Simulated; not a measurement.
**Trial structures of BaFBr**

BaFBr was placed in 5 structures, taken from a database of computed structures, borrowed from other compounds or built from prototypes, and relaxed with PBEsol and then r2SCAN+rVV10, symmetry kept. Energies are static, from a final single point; gaps are the least over its mesh and special points. Computed values for non-magnetic cells; some structures come from databases, others from prototypes and may be hypothetical.

```tsv
start	ends in	volume (Å³/atom)	energy, r2SCAN+rVV10 (meV/atom)	gap, r2SCAN+rVV10 (eV)	shaken (PBEsol)
YOF type (No. 166)	R-3m	29.60	208	4.84	returns (6 atoms)
database cell P4/nmm (6 atoms)	P4/nmm	24.94	0	5.32	returns (6 atoms)
PbFCl type	P4/nmm	24.94	0	5.31	returns (12 atoms)
CrClO type (No. 59)	Pmmn	27.74	221	4.31	falls 26 meV
AlClO type (No. 59)	Pmmn	27.75	221	4.32	falls 26 meV
```
Energies count from the lowest cell; the last column tells what a randomly displaced small cell does when relaxed without symmetry, which tests only the distortions that fit it.

Of the symmetric cells the lowest is the one started from PbFCl type, which ends in P4/nmm (No. 129), 208 meV an atom below the next (YOF type (No. 166)). Other structures, not tried here, could lie lower.

The start from database cell P4/nmm (6 atoms) relaxes into the same structure as PbFCl type. The start from AlClO type (No. 59) relaxes into the same structure as CrClO type (No. 59). The falls are PBEsol's, in meV an atom on the shaken cell's own mesh; a cell that falls isn't a minimum, and its place in the table may change once it distorts.

The cells in order of energy (the first three):
- PbFCl type: P4/nmm, 24.94 Å³ an atom. F is surrounded by 4 Ba at 2.66 Å and 4 Br at 3.43 Å; Ba is surrounded by 4 F at 2.66 Å and 5 Br at 3.39–3.40 Å; Br is surrounded by 5 Ba at 3.39–3.40 Å and 4 F at 3.43 Å.
- YOF type (No. 166): R-3m, 29.60 Å³ an atom. Around Ba lie 4 F at 2.60–2.79 Å and 3 Br at 3.16 Å; around Br lie 3 Ba at 3.16 Å; around F lie 4 Ba at 2.60–2.79 Å.
- CrClO type (No. 59): Pmmn, 27.74 Å³ an atom. Ba has 4 F at 2.63–2.96 Å and 4 Br at 3.20–3.32 Å; Br has 4 Ba at 3.20–3.32 Å and 1 F at 3.27 Å; F has 4 Ba at 2.63–2.96 Å and 1 Br at 3.27 Å.

The lowest symmetric cell:
```xyz
6
Lattice="4.4965 0.0000 0.0000 0.0000 4.4965 0.0000 0.0000 0.0000 7.4000" Properties=species:S:1:pos:R:3 pbc="T T T"
F     2.2483    2.2483    0.0000
F     0.0000    0.0000    0.0000
Ba    2.2483    0.0000    5.9852
Ba    0.0000    2.2483    1.4148
Br    2.2483    0.0000    2.5848
Br    0.0000    2.2483    4.8152
```

The runs are scalar-relativistic, without spin-orbit coupling.

Wall times: r2SCAN+rVV10 single point (5 runs, 6 atoms), 11 to 69 s each on 2 threads; PBEsol relaxation (10 runs, 6 to 12 atoms), 12 s to 4.1 min each on 2 threads, plus one NVIDIA H100 GPU for one of the runs; r2SCAN+rVV10 relaxation (5 runs, 6 atoms), 47 s to 3.5 min each on 2 threads. They ran on 2 threads of various AMD EPYC, Arm Neoverse and Intel Xeon processors, plus one NVIDIA H100 GPU for one of the runs. Launch command of the longest: `dft run input.yaml --threads 2 --pin off --max-ram 2211MiB --backend cpu --events-out ev --progress --plain --runs-dir out`. This isn't a like-for-like benchmark. The hosts were shared with other jobs. The program was a development build.
